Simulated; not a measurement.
FeS2:
```
CELL_PARAMETERS angstrom
      4.43877     0.00000     0.00000
      0.00000     5.40953     0.00000
      0.00000     0.00000     3.38957
ATOMIC_POSITIONS crystal
  Fe 0.00000 0.00000 0.00000
  Fe 0.50000 0.50000 0.50000
  S  0.20626 0.37517 0.00000
  S  0.79374 0.62483 0.00000
  S  0.70626 0.12483 0.50000
  S  0.29374 0.87517 0.50000
```

This is the PBE-relaxed structure. Tensor components refer to the Cartesian frame of this cell.

### Question
All from DFT-PBE with PAW potentials, unless another level is named. Give the Born charges (a third of the trace).

### Answer
Fe -4.54, S +2.27 e.

### Question
And the electronic dielectric constant ε∞ (DFPT)?

### Answer
21.7 (xx), 20.3 (yy), 18.6 (zz).

### Question
Predict the Bader charges.

### Answer
Fe +0.72, S -0.36 e.

### Question
Give the static dielectric constant ε0 (ions relaxed, cell fixed).

### Answer
29.1 (xx), 28.1 (yy), 22.2 (zz).

Space group Pnnm. The PBE relaxation kept the symmetry of its start; phonons on a q-mesh show no instability. The workflow began spin-polarised and lost its moments.

Potentials: the later of the program's two PAW sets.
